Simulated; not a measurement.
## NaNbO3 (cubic perovskite): energy over volume and axial ratio

NaNbO$_{3}$ (cubic perovskite)

```yaml
crystal:
  lattice:
    - [3.94425, 0.00000, 0.00000]
    - [0.00000, 3.94425, 0.00000]
    - [0.00000, 0.00000, 3.94425]
  atoms:
    - { symbol: Na, position: [0.00000, 0.00000, 0.00000] }
    - { symbol: Nb, position: [0.50000, 0.50000, 0.50000] }
    - { symbol: O, position: [0.00000, 0.50000, 0.50000] }
    - { symbol: O, position: [0.50000, 0.50000, 0.00000] }
    - { symbol: O, position: [0.50000, 0.00000, 0.50000] }
```

Grid over V/V₀ and (c/a)/(c/a)₀, subscript 0 meaning the relaxed cell; the conventional c axis lies along z; no internal relaxation.

Level of theory: PBEsol (plane waves to 420 eV, PAW, scalar-relativistic). k mesh 8×8×8 (Γ-centred), Fermi-Dirac smearing 0.05 eV. Energies are smeared free energies. Stress and pressure are positive under compression. NaNbO3 is run without spin polarisation. NaNbO3 was relaxed with its symmetry unable to fall. This is a high-temperature form of NaNbO3. The zero of ΔE is the relaxed starting cell.

ΔE (eV/atom), with V/V₀ across and (c/a)/(c/a)₀ down:

| (c/a)/(c/a)₀ \ V/V₀ | 0.920 | 0.960 | 1.000 | 1.040 | 1.080 |
|---|---|---|---|---|---|
| 0.960 | 0.0754 | 0.0308 | 0.0160 | 0.0253 | 0.0539 |
| 0.980 | 0.0600 | 0.0171 | 0.0038 | 0.0145 | 0.0443 |
| 1.000 | 0.0552 | 0.0128 | 0.0000 | 0.0110 | 0.0413 |
| 1.020 | 0.0597 | 0.0168 | 0.0035 | 0.0142 | 0.0441 |
| 1.040 | 0.0725 | 0.0282 | 0.0136 | 0.0231 | 0.0519 |

σzz (GPa), with V/V₀ across and (c/a)/(c/a)₀ down:

```
(c/a)/(c/a)₀ \ V/V₀  0.920  0.960  1.000  1.040  1.080
-------------------  -----  -----  -----  -----  -----
0.960                 34.5   21.6   11.1    2.6   -4.4
0.980                 26.5   14.7    5.2   -2.5   -8.8
1.000                 19.4    8.7    0.0   -7.0  -12.6
1.020                 13.2    3.4   -4.5  -10.8  -15.8
1.040                  7.7   -1.2   -8.4  -14.0  -18.5
```

Summary:

Shear modulus C′ = (C11 − C12)/2 (fit, atoms clamped): 180 GPa
Lowest place on the grid: V/V₀ = 1.000, (c/a)/(c/a)₀ = 1.000 (0.0 meV/atom)
Highest place on the grid: V/V₀ = 0.920, (c/a)/(c/a)₀ = 0.960 (75.4 meV/atom)

(A scan under strain: stresses follow from slopes of the energy per volume, elastic moduli from its curvatures.)
